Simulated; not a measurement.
SiOs (P2_13), relaxed with PBEsol (plane waves, PAW): a = b = c = 4.743 Å, α = β = γ = 90.00°.

| Quantity | Result |
|---|---|
| gap (eV) | 0.49 |
| ΔH_f (eV/atom) | -0.41 |
| B₀ by P(V) fit (GPa) | 233 |
| electron conductivity mass (mₑ) | 1.5 |

Problem. The same phase is relaxed and computed with r²SCAN in the same code. What are the cell and these values now?

Solution. a = b = c = 4.758 Å, α = β = γ = 90.00°.

- gap (eV) = 0.61
- ΔH_f (eV/atom) = -0.38
- B₀ by P(V) fit (GPa) = 225
- electron conductivity mass (mₑ) = 1.8

Standing as an ambient phase not checked: SiOs, P2_13 (Si on 4a, Os on 4a). All cells were relaxed under the symmetry of their starts (and spin orders); stability against distortions was not tested throughout. Rows with no word on spin ran without spin polarisation. Scalar-relativistic: spin–orbit coupling is off unless named, which matters more the heavier the elements.

Potentials: the later of the program's two PAW sets.

The program is a plane-wave DFT code.

Formation energies count from the lowest solids of the elements computed at the same level, not from gases.
